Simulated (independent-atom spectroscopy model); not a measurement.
## TaCu₃TeSe₂S: photoelectron survey

Material: TaCu₃TeSe₂S, density 5.977 g/cm³ (from a DFT-relaxed cell). Peak areas are calculated for a homogeneous solid (computed cross sections, dipole angular factors, TPP-2M paths, tabulated binding energies of the elements, no chemical shifts). The TPP-2M gap parameter is set to 0, which shortens the paths if the solid is an insulator. Listed are full shells bound by more than 14 eV, with kinetic energy above 150 eV and area above 1 % of the strongest (a doublet is listed only if both partners pass the cuts on binding and kinetic energy, and then whole if its stronger partner passes 1 %); Auger lines and the 2s levels of N, O and F are left out, and shallow levels are bands in real solids.

Conditions: photon energy 1486.7 eV, 60° between source and analyser.

Peaks as binding energy (eV) (assignment, relative intensity): 21.6 (Ta 4f7/2, 19.2), 23.5 (Ta 4f5/2, 15.1), 32.7 (Ta 5p3/2, 3.1), 40.4 (Te 4d5/2, 8.6), 41.9 (Te 4d3/2, 6.0), 42.2 (Ta 5p1/2, 1.4), 54.6 (Se 3d5/2, 10.7), 55.5 (Se 3d3/2, 7.4), 69.7 (Ta 5s, 1.5), 75.1 (Cu 3p3/2, 19.8), 77.3 (Cu 3p1/2, 10.3), 103.3 (Te 4p, 12.4), 122.5 (Cu 3s, 11.7), 160.7 (Se 3p3/2, 23.1), 162.5 (S 2p3/2, 4.1), 163.6 (S 2p1/2, 2.1), 166.5 (Se 3p1/2, 11.9), 169.4 (Te 4s, 3.5), 226.4 (Ta 4d5/2, 33.7), 229.6 (Se 3s, 10.9), 230.9 (S 2s, 5.5), 237.9 (Ta 4d3/2, 23.1), 400.9 (Ta 4p3/2, 16.7), 463.4 (Ta 4p1/2, 6.6), 563.4 (Ta 4s, 5.4), 573.0 (Te 3d5/2, 50.4), 583.4 (Te 3d3/2, 34.6), 820.8 (Te 3p3/2, 23.8), 870.8 (Te 3p1/2, 10.8), 932.7 (Cu 2p3/2, 100.0), 952.3 (Cu 2p1/2, 50.3), 1006.0 (Te 3s, 6.7), 1096.7 (Cu 2s, 27.4).

**Question.** How do the shares of the listed intensity compare with the atomic fractions?

**Answer.** Cu: 38.0 % of the intensity, 37.5 % of the atoms; Te: 27.1 % of the intensity, 12.5 % of the atoms; Ta: 21.8 % of the intensity, 12.5 % of the atoms; Se: 11.1 % of the intensity, 25.0 % of the atoms; S: 2.0 % of the intensity, 12.5 % of the atoms. Subshell cross sections and mean free paths differ from peak to peak.
